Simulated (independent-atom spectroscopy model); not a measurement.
## BaCuSF: microprobe k-ratios

Material: BaCuSF, density 5.388 g/cm³ (from a DFT-relaxed cell). k-ratios are calculated against notional pure-element standards by Monte Carlo with 8000 tracks; absorption is included, secondary fluorescence is not, and H to Be give no line. Absorption of lines under 1 keV comes from tables that are poor there, so their k-ratios are uncertain by tens of per cent; lines near an edge of the matrix are ill-defined too.

Beam 15 keV at normal incidence, take-off angle 52.5°.

| line | mass share (%) | k-ratio | k / mass fraction | escaping fraction | mean depth (nm) |
| --- | --- | --- | --- | --- | --- |
| Ba Lα | 54.5 | 0.482 | 0.88 | 0.95 | 270 |
| Cu Kα | 25.2 | 0.261 | 1.04 | 0.97 | 210 |
| S Kα | 12.7 | 0.122 | 0.96 | 0.76 | 320 |
| F Kα | 7.5 | 0.0627 | 0.83 | 0.53 | 350 |

Run: 0.77 s of CPU time on 1 thread of Intel(R) Xeon(R) Processor @ 2.60GHz (shared host), peak memory 0.87 GiB. The time includes the standards where they had not yet been cached.
